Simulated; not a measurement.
LaN (rock salt, Fm-3m), a = b = c = 5.3053 Å, α = β = γ = 90.00°; the cell used has 2 atoms.

Relaxed with r²SCAN.

Problem. Which orbitals make up the states near the band edges in r²SCAN (plane waves, PAW)?

Solution. Top 1 eV of the valence band: N 2p 71 %, La 5d 17 %, La 5p 6 %. Bottom 1 eV of the conduction band: La 5d 80 %, N 2p 11 %, La 4f 8 %. Projections are on Löwdin-orthogonalised atomic valence shells; empty p or d shells of many metals are not among them.

Problem. Tabulate the density of states.

Solution. States/eV per cell of 2 atoms, in 0.25 eV bins, energy from the valence-band maximum.

```tsv
E (eV)	total	La 4f	N 2p	La 5d
-7.85	0.00	0.00	0.00	0.00
-7.60	0.00	0.00	0.00	0.00
-7.35	0.00	0.00	0.00	0.00
-7.10	0.00	0.00	0.00	0.00
-6.85	0.00	0.00	0.00	0.00
-6.60	0.00	0.00	0.00	0.00
-6.35	0.00	0.00	0.00	0.00
-6.10	0.00	0.00	0.00	0.00
-5.85	0.00	0.00	0.00	0.00
-5.60	0.00	0.00	0.00	0.00
-5.35	0.00	0.00	0.00	0.00
-5.10	0.00	0.00	0.00	0.00
-4.85	0.00	0.00	0.00	0.00
-4.60	0.00	0.00	0.00	0.00
-4.35	0.00	0.00	0.00	0.00
-4.10	0.00	0.00	0.00	0.00
-3.85	0.00	0.00	0.00	0.00
-3.60	0.00	0.00	0.00	0.00
-3.35	0.00	0.00	0.00	0.00
-3.10	0.02	0.00	0.01	0.01
-2.85	0.31	0.00	0.16	0.11
-2.60	0.80	0.01	0.43	0.24
-2.35	1.61	0.03	0.92	0.44
-2.10	2.43	0.05	1.50	0.64
-1.85	3.16	0.07	2.05	0.87
-1.60	2.60	0.07	1.72	0.66
-1.35	2.44	0.08	1.64	0.56
-1.10	2.56	0.10	1.75	0.54
-0.85	3.45	0.17	2.38	0.67
-0.60	3.35	0.18	2.36	0.56
-0.35	1.08	0.04	0.81	0.13
-0.10	0.20	0.00	0.17	0.01
0.15	0.00	0.00	0.00	0.00
0.40	0.07	0.00	0.01	0.06
0.65	0.17	0.01	0.02	0.14
0.90	0.26	0.02	0.03	0.20
1.15	0.34	0.04	0.04	0.26
1.40	0.43	0.06	0.05	0.32
1.65	0.52	0.08	0.05	0.38
1.90	0.64	0.13	0.06	0.44
2.15	0.78	0.19	0.07	0.50
2.40	1.13	0.34	0.09	0.67
2.65	1.15	0.42	0.09	0.60
2.90	0.99	0.44	0.08	0.45
3.15	1.13	0.54	0.06	0.49
3.40	1.42	0.74	0.05	0.60
3.65	2.51	1.65	0.05	0.76
3.90	6.36	5.51	0.04	0.73
4.15	9.08	8.64	0.04	0.30
4.40	20.18	19.30	0.13	0.64
```

The start of the workflow was typed in or built on a structure type; the Crystallography Open Database files this formula in space group No. 225, but the cells were not matched. Whether it is the stable phase at ambient conditions was not checked. The cell was relaxed with r²SCAN under the symmetry of its start; its stability against distortions is not shown here. Scalar-relativistic: spin–orbit coupling is off unless named, which matters more the heavier the elements.

Potentials: the later of the program's two PAW sets.
